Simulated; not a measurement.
In HSE06 (plane waves, PAW), Al2HgSe4 in the tetragonal phase (I-4; Al on 2d, Al on 2b, Hg on 2a, Se on 8g) relaxes to a = 5.812 Å, c = 10.843 Å. Al on 2d has 4 nearest neighbours from 2.40 Å (tetrahedral); Al on 2b has 4 nearest neighbours from 2.40 Å (tetrahedral); Hg has 4 nearest neighbours from 2.67 Å (tetrahedral).

It is gapped at this level: 2.42 eV (direct). The valence maximum lies at Γ and the conduction minimum at Γ.

The bulk modulus is 36.8 GPa. Bader charges are Al +2.20, Hg +0.48, Se -1.22 e.

The first step of the workflow began from a Materials Project structure, measured or hypothetical; the Crystallography Open Database files this formula in space group No. 82, but the cells were not matched. Its standing as an ambient phase is unchecked. Symmetry was held in the HSE06 relaxation; its stability against distortions is not shown here. The hybrid was solved on a coarse mesh, the path and, where they were found, the r²SCAN edge points; its band edges are the extreme levels among these. Spin–orbit coupling is left out wherever it is not named.

Potentials: the later of the program's two PAW sets.
